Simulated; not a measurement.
VO2:
```yaml
crystal:
  lattice:
    - [5.92970, 1.84898, 0.00000]
    - [-5.92970, 1.84898, 0.00000]
    - [-1.84368, 0.00000, 6.04185]
  atoms:
    - { symbol: V, position: [0.69917, 0.30083, 0.28459] }
    - { symbol: V, position: [0.30083, 0.69917, 0.71541] }
    - { symbol: V, position: [0.60025, 0.39975, 0.70385] }
    - { symbol: V, position: [0.39975, 0.60025, 0.29615] }
    - { symbol: O, position: [0.63973, 0.36027, 0.00570] }
    - { symbol: O, position: [0.36027, 0.63973, 0.99430] }
    - { symbol: O, position: [0.76586, 0.23414, 0.65499] }
    - { symbol: O, position: [0.23414, 0.76586, 0.34501] }
    - { symbol: O, position: [0.55873, 0.44127, 0.36465] }
    - { symbol: O, position: [0.44127, 0.55873, 0.63535] }
    - { symbol: O, position: [0.86688, 0.13312, 0.29946] }
    - { symbol: O, position: [0.13312, 0.86688, 0.70054] }
```

Relaxed with PBEsol. The run started spin-polarised and ended ferromagnetic. Special points in fractions of this cell's reciprocal vectors: Γ (0.000, 0.000, 0.000); C (0.277, 0.277, 0.000); C2 (-0.277, 0.723, 0.000); Y2 (-0.500, 0.500, 0.000); M2 (-0.500, 0.500, 0.500); D (-0.262, 0.738, 0.500); D2 (0.262, 0.262, 0.500); A (0.000, 0.000, 0.500); L2 (0.000, 0.500, 0.500); V2 (0.000, 0.500, 0.000).

### Question
List the band energies nearest the Fermi level at these points for the unnamed program at the PBEsol level (PAW).

### Answer
In eV from the Fermi level; about four levels below and three above (degenerate sets whole), none deeper than 8.9 eV; points with the same levels are listed once.

| k | below | above |
|---|---|---|
| Γ ↑ | -0.57 -0.25 -0.19 -0.10 | 0.10 0.99 1.09 |
| C ↑ | -2.89 -2.65 -0.73 -0.24 | 0.17 0.40 0.60 |
| Y2 ↑ | -0.75 -0.75 -0.17 -0.17 -0.14 | 0.05 0.89 1.10 |
| M2 ↑ | -0.44 -0.24 -0.20 -0.15 | 0.76 1.09 1.17 |
| D ↑ | -2.54 -0.48 -0.39 -0.08 | 0.39 0.47 0.48 |
| A ↑ | -0.54 -0.41 -0.21 -0.11 | 0.01 0.98 0.98 |
| L2 ↑ | -2.51 -0.46 -0.36 -0.01 | 0.20 0.47 0.53 |
| V2 ↑ | -2.80 -2.67 -0.42 -0.36 | 0.16 0.21 0.59 |
| Γ ↓ | -3.45 -3.26 -2.86 -2.79 | 0.26 0.57 0.84 |
| C ↓ | -3.25 -2.97 -2.88 -2.71 | 0.41 0.85 1.27 |
| Y2 ↓ | -3.52 -3.21 -2.92 -2.70 | 0.46 0.46 0.85 |
| M2 ↓ | -3.50 -3.00 -2.82 -2.67 | 0.49 0.71 0.80 |
| D ↓ | -3.32 -3.06 -2.68 -2.57 | 0.74 0.75 1.00 |
| A ↓ | -3.28 -3.23 -3.18 -2.92 | 0.35 0.60 0.66 |
| L2 ↓ | -3.25 -3.15 -2.65 -2.55 | 0.75 0.79 1.04 |
| V2 ↓ | -3.44 -3.02 -2.83 -2.69 | 0.64 0.73 1.25 |

Space group C2/m. The first step of the workflow began from a Materials Project structure, measured or hypothetical; the Crystallography Open Database files this formula in space group No. 12, but the cells were not matched. Whether it is the stable phase at ambient conditions was not checked. The cell was relaxed with PBEsol under the symmetry of its start; whether a distortion lowers the energy is not shown. Magnetic state: ferromagnetic, chosen from 2 collinear starts compared on coarse meshes (ties went to the first, and starts can fall back to one state), not a proven ground state. No Hubbard U is applied. The compound may be a true metal, but semilocal functionals without U, or a wrong spin order, can also close a gap.

Potentials: the later of the program's two PAW sets.
